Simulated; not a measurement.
A starting guess for SiC4:

```yaml
crystal:
  lattice:
    - [5.62339, 0.00000, 0.00000]
    - [0.00000, 5.62339, 0.00000]
    - [0.00000, 0.00000, 5.62339]
  atoms:
    - { symbol: Si, position: [0.00000, 0.00000, 0.00000] }
    - { symbol: Si, position: [0.50000, 0.50000, 0.50000] }
    - { symbol: C, position: [0.18788, 0.18788, 0.18788] }
    - { symbol: C, position: [0.31211, 0.31211, 0.31211] }
    - { symbol: C, position: [0.18788, 0.81212, 0.81212] }
    - { symbol: C, position: [0.31211, 0.68788, 0.68788] }
    - { symbol: C, position: [0.81212, 0.18788, 0.81212] }
    - { symbol: C, position: [0.68788, 0.31211, 0.68788] }
    - { symbol: C, position: [0.81212, 0.81212, 0.18788] }
    - { symbol: C, position: [0.68788, 0.68788, 0.31211] }
```

Question: What pressure and largest force component does PBE in a plane-wave PAW code find here?

Answer: 1.8 GPa and 0.81 eV/Å.

Question: Cell and atoms are relaxed under the start's symmetry. What changes?

Answer: The volume grows by 0.6 % and the energy changes by -4 meV/atom; space group Pn-3m. Structure at the end of this first relaxation, on a coarse k-mesh:
```yaml
crystal:
  lattice:
    - [5.63461, 0.00000, 0.00000]
    - [0.00000, 5.63461, 0.00000]
    - [0.00000, 0.00000, 5.63461]
  atoms:
    - { symbol: Si, position: [0.00000, 0.00000, 0.00000] }
    - { symbol: Si, position: [0.50000, 0.50000, 0.50000] }
    - { symbol: C, position: [0.18728, 0.18728, 0.18728] }
    - { symbol: C, position: [0.31272, 0.31272, 0.31272] }
    - { symbol: C, position: [0.18728, 0.81272, 0.81272] }
    - { symbol: C, position: [0.31272, 0.68728, 0.68728] }
    - { symbol: C, position: [0.81272, 0.18728, 0.81272] }
    - { symbol: C, position: [0.68728, 0.31272, 0.68728] }
    - { symbol: C, position: [0.81272, 0.81272, 0.18728] }
    - { symbol: C, position: [0.68728, 0.68728, 0.31272] }
```

The start of the workflow was typed in or built on a structure type; neither database checked (COD, Materials Project) lists it. Symmetry was held in the PBE relaxation; its stability against distortions is not shown here. Its formation energy is positive at this level, so this hypothetical crystal is unstable against the elements and at best metastable.

Potentials: the earlier of the program's two PAW sets.
